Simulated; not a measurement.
**Two states of MnSb**

```
Mn Sb
1.0
     5.51079    2.75540    2.75540
     2.75540    5.51079    2.75540
     2.75540    2.75540    5.51079
Mn Sb
2 2
Cartesian
  0.0000 0.0000 0.0000
  5.5108 5.5108 5.5108
  2.7554 2.7554 2.7554
  8.2662 8.2662 8.2662
```

The numbers come from plane-wave PAW DFT: PBEsol, with U_eff = 4.65 eV on Mn d (all-electron-ortho-atomic projectors), 420 eV, 6×6×6 Γ-centred k points, fermi-dirac occupations (width 0.1 eV). Nothing was relaxed.

State A: Mn1 up, Mn2 up (collinear spin). State B: Mn1 up, Mn2 down (collinear spin).

Task: Compare the two self-consistent states.

Result: State A is lower by 161.1 meV an atom at zero smearing; in free energy at this smearing B lies +155.6 meV an atom from A.

```csv
state,free energy (meV/atom),largest moment in a small sphere (μB),net moment (μB/cell),gap on mesh (eV),pressure (GPa),largest force (eV/Å)
A,0.0,4.26,8.32,metal,8.3,0.00
B,155.6,4.26,0.00,metal,9.9,0.00
```

Origin: a known structure type with other elements, at an estimated volume, so it need not be a known compound. Caveats: the k mesh is coarse if the cell is a metal.

Time and hardware: of two timed runs behind this (inputs of 4 atoms), the shorter took 44 s of wall time and the longer 64 s, on one thread (processor not recorded). Launch command: `dft run input.yaml --threads 1 --pin off --max-ram 2560MiB --backend cpu --events-out ev --progress --plain --runs-dir out`. The program was a development build.
